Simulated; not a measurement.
C:
```xyz
6
Lattice="3.6223 0.0000 0.0000 0.0000 3.6223 0.0000 0.0000 0.0000 29.0000" Properties=species:S:1:pos:R:3 pbc="T T F"
C      0.0000     0.0000    14.5000
C      1.8111     1.8111    14.5000
C      0.4702     2.2813    15.1047
C      3.1521     1.3409    15.1047
C      2.2813     3.1521    13.8953
C      1.3409     0.4702    13.8953
```
The layer is periodic in x and y and isolated along z.

Relaxed with r²SCAN+D4.

Tabulate the total density of states from plane-wave PAW r²SCAN+D4.

States/eV per cell of 6 atoms, means over 0.25 eV bins, energy of the bin centre from the valence-band maximum.

```csv
E (eV),total
-7.85,1.50
-7.60,1.58
-7.35,1.19
-7.10,0.93
-6.85,0.82
-6.60,0.75
-6.35,1.52
-6.10,2.38
-5.85,1.65
-5.60,1.38
-5.35,1.23
-5.10,1.26
-4.85,2.98
-4.60,2.60
-4.35,3.28
-4.10,1.74
-3.85,1.58
-3.60,3.02
-3.35,3.17
-3.10,2.03
-2.85,1.76
-2.60,1.27
-2.35,0.85
-2.10,0.06
-1.85,0.00
-1.60,0.00
-1.35,0.44
-1.10,2.15
-0.85,2.57
-0.60,4.07
-0.35,4.88
-0.10,1.88
0.15,0.00
0.40,0.00
0.65,0.00
0.90,0.00
1.15,0.00
1.40,0.00
1.65,0.00
1.90,0.00
2.15,0.00
2.40,0.85
2.65,2.33
2.90,1.29
3.15,1.31
3.40,1.37
3.65,1.58
3.90,2.22
4.15,1.79
4.40,1.78
4.65,1.48
4.90,0.00
5.15,0.00
5.40,0.00
5.65,0.00
5.90,0.15
6.15,0.39
```

Space group P-42_1m (buckled pentagonal (penta-graphene)-type). The layer was typed in or built on a layer type; whether it exists free-standing was not checked. The r²SCAN+D4 relaxation kept the symmetry of its start; whether a distortion lowers the energy is not shown.

Potentials: the later of the program's two PAW sets.
